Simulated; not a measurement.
Relaxed-ion elastic tensor of NaZnSb in space group P4/nmm (No. 129; Na on 2c, Zn on 2a, Sb on 2c) in GPa (Voigt order), the unnamed program at the PBE level (PAW); density 4.65 g/cm³, 24.99 Å³ per atom.

```
      1     2     3     4     5    6
-  ----  ----  ----  ----  ----  ---
1  59.8  20.1  17.3   0.0   0.0  0.0
2  20.1  59.8  17.3   0.0   0.0  0.0
3  17.3  17.3  46.9   0.0   0.0  0.0
4   0.0   0.0   0.0  10.4   0.0  0.0
5   0.0   0.0   0.0   0.0  10.4  0.0
6   0.0   0.0   0.0   0.0   0.0  6.7
```

Problem. Is the crystal mechanically stable?

Solution. Yes: the smallest eigenvalue of C is 6.7 GPa.

Problem. Work out the Voigt, Reuss and Hill averages.

Solution. K_V = 30.6, K_R = 30.1, K_H = 30.4; G_V = 13.0, G_R = 11.1, G_H = 12.1 GPa.

Problem. Give Young's modulus, Poisson's ratio, Pugh's ratio and the universal anisotropy index.

Solution. E = 9KG/(3K + G) = 31.9 GPa; ν = 0.32; K/G = 2.52 (ductile by the Pugh limit of 1.75); A_U = 5G_V/G_R + K_V/K_R − 6 = 0.85.

Problem. Estimate the sound speeds and the Debye temperature.

Solution. v_l = √((K + 4G/3)/ρ) = 3160 m/s, v_t = √(G/ρ) = 1610 m/s, mean 1800 m/s; Θ = (h/k)(3n/4πV)^(1/3) v_m = 184 K.

Problem. Solve the Christoffel equation for the three sound speeds along x, y, z.

Solution. Eigenvalues of C_ijkl n_j n_l equal ρv². In km/s, slowest first: x 1.20, 1.50, 3.58; y 1.20, 1.50, 3.58; z 1.50, 1.50, 3.18.

Problem. How much does each axis shrink under pressure?

Solution. Linear compressibilities β_i = Σ_j S_ij (j = 1 to 3): x 9.4, y 9.4, z 14 per TPa.

The workflow started from a Materials Project entry (that database holds measured and hypothetical structures alike); the Crystallography Open Database files this formula in space group No. 129, but the cells were not matched. Whether it is the stable phase at ambient conditions was not checked. The cell was relaxed with PBE under the symmetry of its start; of distortions, only those at the zone centre were tested. As this level gives no gap, shear constants depend on the k-mesh and smearing (Fermi–Dirac, 0.1 eV here). Spin–orbit coupling is left out wherever it is not named.

Potentials: the later of the program's two PAW sets.
